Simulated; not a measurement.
## Is this TaSi₄W stable against decomposition?

Method: DFT PBE, scalar-relativistic, plane waves, PAW. All cells share a 420 eV cutoff and Γ-centred k meshes spaced about 0.3 Å⁻¹ or finer (0.25 for metals, 2π included). No spin polarisation.

Energies over the elements count from the elements' standard structures at the same level, with no fitted energy shifts.

All energies are static (0 K, no zero-point motion). These runs have no spin–orbit coupling, which can matter for Ta and W.

The competitors are the elements and 11 reference phases of this chemical system (from databases or known types, among them Si2W, Si2W3, Si3W5, SiW, Ta2Si, Ta3Si, Ta3W, Ta5Si3), relaxed at the same level; other known phases may be missing.

The candidate was reached from: a cell proposed by chemical analogy.

```cif
data_structure
_symmetry_space_group_name_H-M 'P 1'
_symmetry_Int_Tables_number 1
_cell_length_a 3.2519
_cell_length_b 3.2519
_cell_length_c 16.0981
_cell_angle_alpha 90.000
_cell_angle_beta 90.000
_cell_angle_gamma 90.000
_cell_volume 170.23
loop_
_atom_site_label
_atom_site_type_symbol
_atom_site_fract_x
_atom_site_fract_y
_atom_site_fract_z
_atom_site_occupancy
Ta1 Ta 0.00000 0.50000 0.87216 1
Ta2 Ta 0.50000 0.00000 0.12784 1
Si1 Si 0.50000 0.00000 0.95885 1
Si2 Si 0.50000 0.00000 0.78714 1
Si3 Si 0.00000 0.50000 0.04115 1
Si4 Si 0.00000 0.50000 0.21286 1
Si5 Si 0.00000 0.50000 0.70408 1
Si6 Si 0.00000 0.50000 0.54136 1
Si7 Si 0.50000 0.00000 0.29591 1
Si8 Si 0.50000 0.00000 0.45864 1
W1 W 0.50000 0.00000 0.62186 1
W2 W 0.00000 0.50000 0.37814 1
```

**Question.** Is it stable, and against what?

**Answer.** Not stable. Its formation energy is -0.376 eV/atom. The lowest competing mixture at this composition is this:

```csv
phase,space group,source,share of atoms,ΔE_f (eV/atom)
TaSi2,P6_422 (No. 181),COD,0.5000,-0.479
Si2W,I4/mmm (No. 139),Materials Project,0.5000,-0.339
```

The mixture lies at -0.409 eV/atom, and the candidate lies 33 meV/atom above it. That margin is within the range where metastable phases are often made. Phonons aren't part of this comparison.
